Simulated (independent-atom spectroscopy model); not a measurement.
## X-ray reflectivity of Ti / CaF₂ / Si

Calculated: specular X-ray reflectivity by Parratt recursion with Névot-Croce roughness and Henke factors; no beam divergence or background; θ is the grazing angle of incidence, not 2θ. Photon energy 8047.8 eV; layers from the top.

```
layer  density (g/cm³)  thickness (nm)  roughness of its top (nm)
   Ti             4.51            36.5                       0.71
 CaF₂             3.06            4.14                       0.31
   Si             2.33       substrate                       0.63
```

(θ (°), log₁₀ R): (0.070, -0.02), (0.090, -0.02), (0.110, -0.03), (0.130, -0.04), (0.150, -0.04), (0.170, -0.05), (0.190, -0.06), (0.210, -0.07), (0.230, -0.09), (0.250, -0.11), (0.270, -0.16), (0.290, -0.26), (0.310, -0.59), (0.330, -0.84), (0.350, -0.94), (0.370, -1.33), (0.390, -1.47), (0.410, -1.41), (0.430, -1.55), (0.450, -1.83), (0.470, -2.00), (0.490, -1.95), (0.510, -1.96), (0.530, -2.09), (0.550, -2.29), (0.570, -2.44), (0.590, -2.45), (0.610, -2.41), (0.630, -2.44), (0.650, -2.58), (0.670, -2.82), (0.690, -2.94), (0.710, -2.83), (0.730, -2.73), (0.750, -2.80), (0.770, -3.05), (0.790, -3.39), (0.810, -3.30), (0.830, -3.06), (0.850, -3.01), (0.870, -3.18), (0.890, -3.60), (0.910, -3.87), (0.930, -3.47), (0.950, -3.26), (0.970, -3.31), (0.990, -3.62), (1.010, -4.23), (1.030, -4.04), (1.050, -3.62), (1.070, -3.51), (1.090, -3.66), (1.110, -4.12), (1.130, -4.73), (1.150, -4.14), (1.170, -3.83), (1.190, -3.81), (1.210, -4.05), (1.230, -4.63), (1.250, -4.91)

The reflectivity stays below one half from 0.31° on. Away from its ends the grid shows 8 minima deeper than 0.02 in log₁₀ R, and log₁₀ R is -4.9 at 1.25°.
